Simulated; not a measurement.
GdP:
```xyz
2
Lattice="0.0000 2.8713 2.8713 2.8713 0.0000 2.8713 2.8713 2.8713 0.0000" Properties=species:S:1:pos:R:3 pbc="T T T"
Gd     0.0000     0.0000     0.0000
P      2.8713     2.8713     2.8713
```
The run started spin-polarised and ended ferromagnetic.

Relaxed with r²SCAN. Special points in fractions of this cell's reciprocal vectors: Γ (0.000, 0.000, 0.000); X (0.500, 0.000, 0.500); U (0.625, 0.250, 0.625); K (0.375, 0.375, 0.750); L (0.500, 0.500, 0.500); W (0.500, 0.250, 0.750).

Q: List the band energies nearest the Fermi level at these points for r²SCAN in a plane-wave PAW code.

A: In eV from the Fermi level; about four levels below and three above (degenerate sets whole), none deeper than 8.9 eV; points with the same levels are listed once.

| k | below | above |
|---|---|---|
| Γ ↑ | -4.88 -4.81 -4.81 -4.81 | 0.51 0.51 0.51 |
| X ↑ | -2.57 -0.59 -0.58 -0.58 | 3.20 4.73 5.04 5.04 |
| U ↑ | -4.82 -2.70 -2.48 -1.55 | 1.42 4.43 4.80 |
| L ↑ | -4.78 -4.45 -2.34 -2.34 | 4.16 4.16 4.44 |
| W ↑ | -4.81 -2.43 -2.29 -2.29 | 2.95 2.95 4.12 |
| Γ ↓ | -0.26 -0.26 -0.26 | 2.05 2.08 2.08 2.08 |
| X ↓ | -2.25 -0.83 -0.83 -0.04 | 2.20 2.22 2.26 2.26 |
| U ↓ | -2.52 -2.17 -1.52 | 1.42 2.17 2.18 |
| L ↓ | -4.19 -2.15 -2.15 | 1.95 2.12 2.12 |
| W ↓ | -2.39 -2.02 -2.02 | 1.95 1.95 2.23 2.23 |

Space group Fm-3m (rock salt). The first step of the workflow began from a Materials Project structure, measured or hypothetical; the Crystallography Open Database copy checked does not list it. Whether it is the stable phase at ambient conditions was not checked. The r²SCAN relaxation kept the symmetry of its start; whether a distortion lowers the energy is not shown. Spin order of the final state: ferromagnetic, the first of 3 collinear orders compared on coarse meshes. One of the two antiferromagnetic orders came out marginally lower in energy, so the ferromagnetic bands are not those of the lowest order found. The 4f shell is in the valence, and the state reached may lie above the lowest one. Other orbital occupations within this spin state were not tried. No Hubbard U is applied. Spin–orbit coupling is left out wherever it is not named. The Fermi level is that of a 12×12×12 k-mesh (11.03 eV on the code's own scale); a 19×19×19 mesh gives 11.00 eV, so whether the X ↓ level at -0.04 eV is filled is not settled.

Potentials: the later of the program's two PAW sets.
